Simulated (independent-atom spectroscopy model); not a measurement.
# X-ray reflectivity of SrTiO₃ / Al₂O₃

Model calculation of the specular X-ray reflectivity by Parratt recursion with Névot-Croce roughness and Henke factors; no beam divergence or background; θ is the grazing angle of incidence, not 2θ. Photon energy 8047.8 eV; layers from the top.

```csv
layer,density (g/cm³),thickness (nm),roughness of its top (nm)
SrTiO₃,4.71,5.86,0.71
Al₂O₃,3.95,substrate,0.98
```

```
θ (°)  log₁₀ R
  0.1    -0.01
 0.15    -0.02
  0.2    -0.03
 0.25    -0.05
  0.3    -0.52
 0.35    -1.05
  0.4    -1.38
 0.45    -1.65
  0.5    -1.90
 0.55    -2.13
  0.6    -2.36
 0.65    -2.58
  0.7    -2.79
 0.75    -2.99
  0.8    -3.16
 0.85    -3.32
  0.9    -3.45
 0.95    -3.57
    1    -3.68
 1.05    -3.79
  1.1    -3.90
 1.15    -4.02
  1.2    -4.15
 1.25    -4.28
  1.3    -4.42
 1.35    -4.56
  1.4    -4.70
 1.45    -4.84
  1.5    -4.98
 1.55    -5.11
  1.6    -5.23
 1.65    -5.35
  1.7    -5.47
 1.75    -5.59
  1.8    -5.71
 1.85    -5.83
  1.9    -5.96
 1.95    -6.09
    2    -6.22
 2.05    -6.36
```

The reflectivity stays below one half from 0.3° on. Away from its ends the grid shows no minima deeper than 0.02 in log₁₀ R, and log₁₀ R is -6.4 at 2.05°.
